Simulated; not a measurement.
Al2Ru and its competing phases

These are results of DFT PBE, scalar-relativistic, plane waves, PAW, not measurements. Settings: cutoff 420 eV, Γ-centred meshes spaced at most about 0.3 Å⁻¹, and about 0.25 Å⁻¹ or finer for metals (2π included), Gaussian smearing. No spin polarisation.

Formation energies are uncorrected and refer to the elements' standard structures at the same level.

Temperature and zero-point effects are left out.

The competitors are the elements and 6 reference phases of this chemical system (from databases or known types: Al13Ru4, Al2Ru, Al3Ru, Al3Ru2, Al6Ru, AlRu), relaxed at the same level; other known phases may be missing.

The candidate was reached from: random cell.

```
CELL_PARAMETERS angstrom
4.21755 0.00000 0.00000
0.00000 4.21755 0.00000
0.00000 0.00000 2.86133
ATOMIC_POSITIONS crystal
Al 0.00000 0.50000 0.50000
Al 0.50000 0.00000 0.50000
Ru 0.00000 0.00000 0.00000
```

Question: Where does it stand against these competitors?

Answer: Not the lowest form: another structure of the same formula lies lower. Its formation energy is -0.492 eV/atom. The lowest competing phase at this composition is this:

```json
{"phase": "Al2Ru", "space group": "Fddd (No. 70)", "source": "Materials Project", "share of atoms": "1.0000", "ΔE_f (eV/atom)": "-0.692"}
```

The candidate lies 200 meV/atom above this phase (0.20 eV/atom from unrounded values). The candidate matches no cell in the subsets of the Crystallography Open Database and the Materials Project at hand. It is metastable at best. Whether it is a true minimum wasn't tested by phonons.
